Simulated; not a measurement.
Input:

Input:
```yaml
crystal:
  lattice:
    - [1.7810930405, 1.0283145464, 6.0909986147]
    - [-1.7810930405, 1.0283145464, 6.0909986147]
    - [0.0, -2.0566290927, 6.0909986147]
  atoms:
    - { symbol: Y, position: [0.73984997, 0.73984997, 0.73984997] }
    - { symbol: Y, position: [0.26015003, 0.26015003, 0.26015003] }
    - { symbol: C, position: [0.0, 0.0, 0.0] }
kpoints:
  mp_grid: { grid: [13, 13, 13] }
basis: { xc_grid: 2 }
hamiltonian:
  xc: pbesol
  pseudopotentials: { kind: paw }
scf:
  occupations: { method: gaussian, width: 0.05 }
relax:
  f_tol: 0.002
  max_steps: 60
  cell: { stress_tol: 0.008 }
output: { eigenvalues: true }
```

Output (shortened):

```
basis.fft_grid_basis auto: the FFT boxes are laid along the combinations [[1, 0, -1], [0, 1, -1], [0, 0, 1]] of the cell's own vectors, 3.562, 3.562 and 6.429 …
Pseudopotential: Y, paw, valence charge 11
Pseudopotential: C, paw, valence charge 4
Functional definition: PBEsol
Crystal: 3 atoms, lattice volume = 66.935 Å³
Basis set: ecut = 420 eV, 1293 PW (Γ), FFT grids on a1−a3, a2−a3, a3, exchange–correlation on 48×48×90 points (8 copies of the dense FFT grid, shifted against one another)
Bands: 17, of which v1, the nominal top of the filled ones, is band 13 counted from 1 (12 counted from 0)
Symmetry: 12 space group operations
Space group: R-3m (ITA 166), of the structure as read, at distance tolerance 4.1e-5 Å
k-points: 231 of 2197
SCF 1 converged in 6 iterations: F = -7837.819606 eV  dr2 = 4.09e-8
relax step   1: F+E_penalty+E_count = -7837.81960647 eV  Δ(F+E_penalty+E_count) = +0.000e0 eV  max|allowed force component| = 5.999e-3 eV/Å  Δτ_max = 0.0000 Å  P = -0.044 GPa  Ω = 66.935 Å³  (6 SCF iters, dr2 threshold 1.00e-7 eV, accepted)
Crystal: 3 atoms, lattice volume = 66.922 Å³
SCF 2 converged in 6 iterations: F = -7837.819605 eV  dr2 = 9.36e-10
relax step   2: F+E_penalty+E_count = -7837.81960545 eV  Δ(F+E_penalty+E_count) = +1.028e-6 eV  max|allowed force component| = 1.498e-2 eV/Å  Δτ_max = 0.0019 Å  P = +0.041 GPa  Ω = 66.922 Å³  energy of the carried Pulay correction = +5.908e-6 eV  (6 SCF …
Crystal: 3 atoms, lattice volume = 66.900 Å³
SCF 3 converged in 9 iterations: F = -7837.819632 eV  dr2 = 3.29e-14
relax step   3: F+E_penalty+E_count = -7837.81963226 eV  Δ(F+E_penalty+E_count) = -2.579e-5 eV  max|allowed force component| = 5.238e-3 eV/Å  Δτ_max = 0.0002 Å  P = +0.003 GPa  Ω = 66.900 Å³  energy of the carried Pulay correction = +1.594e-5 eV  (9 SCF iters, accepted)
Crystal: 3 atoms, lattice volume = 66.925 Å³
SCF 4 converged in 5 iterations: F = -7837.819623 eV  dr2 = 2.05e-10
relax step   4: F+E_penalty+E_count = -7837.81962286 eV  Δ(F+E_penalty+E_count) = +9.397e-6 eV  max|allowed force component| = 2.439e-3 eV/Å  Δτ_max = 0.0007 Å  P = -0.001 GPa  Ω = 66.925 Å³  energy of the carried Pulay correction = +4.688e-6 eV  (5 SCF …
Crystal: 3 atoms, lattice volume = 66.916 Å³
SCF 5 converged in 5 iterations: F = -7837.819627 eV  dr2 = 9.95e-11
relax step   5: F+E_penalty+E_count = -7837.81962735 eV  Δ(F+E_penalty+E_count) = -4.484e-6 eV  max|allowed force component| = 1.013e-4 eV/Å  Δτ_max = 0.0002 Å  P = +0.000 GPa  Ω = 66.916 Å³  energy of the carried Pulay correction = +8.575e-6 eV  (5 SCF …
Crystal: 3 atoms, lattice volume = 66.916 Å³
SCF 6 converged in 6 iterations: F = -7837.819618 eV  dr2 = 4.45e-13
relax step   6: F+E_penalty+E_count = -7837.81961818 eV  Δ(F+E_penalty+E_count) = +9.167e-6 eV  max|allowed force component| = 1.091e-4 eV/Å  Δτ_max = 0.0000 Å  P = +0.000 GPa  Ω = 66.916 Å³  stress off target by 3.43e-4 GPa  SCF on the basis re-selected at …
SCF converged after 6 iterations
Stability not checked: this state was not tested for a lower state beside it, because too few of the mixer's solves of this state at the end of the SCF gave a …
Free energy (F): -7837.819618 eV
Harris-Foulkes:  -7837.819618 eV  (|F-HF|=2.73e-12)
Internal energy: -7837.815353 eV  (E = F + TS)
E sigma→0 (E₀):  -7837.817486 eV
Entropy (-TS):   -0.004265 eV (-1.422 meV/atom)
Fermi energy:    9.828856 eV
--- Per-component energies (eV) ---
  E_band       = -204.399927
  E_kinetic    = 699.270528
  E_local      = -1422.083462  (includes V_loc(G=0)·N_el)
  E_nonlocal   = 129.628677
  E_hartree    = 480.653293
  E_xc         = -392.343990
  E_vxc        = -457.282474  (∫ρ·V_xc dr)
  E_paw        = -5641.602543  (= ΣΔE_a)
  E_vpaw       = -115.239772  (= ΣTr[D̂ρ^β])
  E_aug_tail   = 0.000009  (compensation charges beyond the density's cutoff)
  E_ewald      = -1691.656512
  E_core_change = 0.318646  (= ΣΔE_core)
  E_smearing   = -0.004265  (= −TS)
  E_closure    = 0.000000  (closes the sum)
  Σ components = -7837.819618   (vs F -7837.819618, Δ=0.00e0)
--- Forces (eV/Å), atoms counted from 1 ---
  atom   1  Y      0.00000000     0.00000000     0.00010912
  atom   2  Y      0.00000000     0.00000000    -0.00010912
  atom   3  C      0.00000000     0.00000000     0.00000000
  max |Σ_I F_I| component: 0.0 eV/Å
--- Stress (GPa, compression-positive) ---
        0.000343       0.000000       0.000000
        0.000000       0.000343       0.000000
        0.000000       0.000000       0.000155
  P = ⅓ Tr σ = 0.0003 GPa (0.003 kbar)
--- Band table (eV; the first three rows and the last of 231) ---
  k-point 0: bands = ["-31.9904", "-31.9068", "-12.4312", "-11.8320", "-11.8320", "-11.7558", "-11.7558", "-11.7489", "0.6314", "6.3191", "7.8843", "8.4590", "8.4590", "11.9102", "11.9893", "11.9893", "13.8386"]
  k-point 1: bands = ["-31.9862", "-31.9049", "-12.4198", "-11.8698", "-11.8418", "-11.7860", "-11.7602", "-11.7475", "0.6863", "6.4362", "7.6291", "8.4872", "8.6904", "11.7448", "11.9776", "12.0756", "13.1037"]
  k-point 2: bands = ["-31.9746", "-31.8998", "-12.3892", "-11.9654", "-11.8681", "-11.8658", "-11.7733", "-11.7532", "0.8292", "6.7628", "7.2917", "8.5544", "8.9466", "11.2066", "12.1690", "12.3172", "12.3324"]
  k-point 230: bands = ["-31.9780", "-31.9133", "-12.3160", "-11.9057", "-11.8352", "-11.8279", "-11.7868", "-11.7670", "0.8021", "5.9058", "8.3449", "8.5327", "9.0415", "10.8413", "11.7949", "12.2802", "13.2631"]
--- Relaxed structure (5 steps of the walk, 4 accepted, 1 SCFs on fresh bases) ---
  F+E_penalty+E_count = -7837.81961818 eV   max|allowed force component| = 1.091e-4 eV/Å   (the final SCF, on the basis selected at the relaxed cell)
  cell:  # Å, volume = 66.9159 Å³
    - [1.7804915923434796, 1.0279673001460463, 6.093392159029278]
    - [-1.7804915923434796, 1.0279673001460463, 6.093392159029278]
    - [0.0, -2.0559346002420744, 6.093392159037717]
  atoms:
    - { symbol: Y, position: [0.7398171758066464, 0.7398171758066464, 0.7398171758066464] }
    - { symbol: Y, position: [0.2601828241933536, 0.2601828241933536, 0.2601828241933536] }
    - { symbol: C, position: [0.0, 0.0, 0.0] }
```

Cost: around 60 core-seconds (rough) on shared cores.

The workflow started from a Materials Project entry (that database holds measured and hypothetical structures alike); the Crystallography Open Database files this formula in space group No. 166, but the cells were not matched. Its standing as an ambient phase is unchecked. The PBEsol relaxation kept the symmetry of its start; its stability against distortions is not shown here. No spin polarisation was allowed. Spin–orbit coupling is left out wherever it is not named.

Potentials: the later of the program's two PAW sets.

The program is a plane-wave DFT code.
